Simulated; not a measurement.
GaIr₃C (anti-perovskite, Pm-3m) at seven volumes, plane-wave PAW r²SCAN, scaled uniformly. One row is withheld.

```json
[
 {"V (Å³/atom)": "12.196", "P (GPa)": "32.57"},
 {"V (Å³/atom)": "12.598", "P (GPa)": "19.78"},
 {"V (Å³/atom)": "13.000", "P (GPa)": "9.03"},
 {"V (Å³/atom)": "13.403", "P (GPa)": "-0.01"},
 {"V (Å³/atom)": "13.805", "P (GPa)": "-7.61"},
 {"V (Å³/atom)": "14.207", "P (GPa)": "?"},
 {"V (Å³/atom)": "14.609", "P (GPa)": "-19.30"}
]
```

### Question
Fit the shown pressures and predict the withheld one.

### Answer
Third-order Birch–Murnaghan: P = (3/2)B₀(x^(7/2) − x^(5/2))[1 + (3/4)(B′ − 4)(x − 1)] with x = (V₀/V)^(2/3). Least squares on the six rows gives V₀ = 13.402 Å³/atom, B₀ = 275.3 GPa, B′ = 4.80. At V = 14.207, x = 0.9619 and P = -13.96 GPa. The run itself gave -13.98 GPa.

The start of the workflow was typed in or built on a structure type; neither database checked (COD, Materials Project) lists it. Its standing as an ambient phase is unchecked. The cell was relaxed with r²SCAN under the symmetry of its start; whether a distortion lowers the energy is not shown. The run is not spin-polarised. Its formation energy is positive at this level, so the cell may be metastable or incomplete. Spin–orbit coupling is left out wherever it is not named.

Potentials: the earlier of the program's two PAW sets. The files were generated under PBE; for other functionals the program regenerates the frozen cores, and for LDA and PBEsol the local potential too.
